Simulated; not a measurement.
Na2S:
```
CELL_PARAMETERS angstrom
      0.00000     3.25561     3.25561
      3.25561     0.00000     3.25561
      3.25561     3.25561     0.00000
ATOMIC_POSITIONS crystal
  Na 0.25000 0.25000 0.25000
  Na 0.75000 0.75000 0.75000
  S  0.00000 0.00000 0.00000
```

Relaxed with r²SCAN.

Q: Decompose the optical modes at the zone centre into irreducible representations, and say which are infrared and Raman allowed.

A: Point group m-3m: Γ_opt = T1u + T2g. Infrared: T1u. Raman: T2g.

Q: Assign frequencies (DFPT, r²SCAN in a plane-wave PAW code; without the LO–TO term).

A: T2g 193, T1u 213 cm⁻¹.

Space group Fm-3m (anti-fluorite). The r²SCAN relaxation kept the symmetry of its start; of distortions, only those at the zone centre were tested.

Potentials: the later of the program's two PAW sets.
